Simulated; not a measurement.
NaF (rock salt, space group No. 225) under volume change, plane-wave PAW LDA, scaled uniformly.

```
V (Å³/atom)  E − E(relaxed) (meV/atom)  P (GPa)  gap on the k-mesh (eV)
-----------  -------------------------  -------  ----------------------
10.382                            21.0     7.19                    7.05
10.724                             8.7     4.36                    6.84
11.067                             2.0     1.99                    6.64
11.409                             0.0    -0.02                    6.46
11.751                             1.8    -1.70                    6.29
12.094                             7.1    -3.12                    6.12
12.436                            15.0    -4.32                    5.98
```

Question: What does a third-order Birch–Murnaghan fit give for V₀, B₀ and B′?

Answer: V₀ = 11.41 Å³/atom, B₀ = 61.2 GPa, B′ = 4.7.

Question: How does the gap respond to pressure near equilibrium?

Answer: dE_g/d ln V ≈ -5.9 eV, so dE_g/dP = −(dE_g/d ln V)/B₀ ≈ 97 meV/GPa (for the gap sampled on this mesh).

Space group Fm-3m (rock salt). The LDA relaxation kept the symmetry of its start.

Potentials: the earlier of the program's two PAW sets. The files were generated under PBE; for other functionals the program regenerates the frozen cores, and for LDA and PBEsol the local potential too.
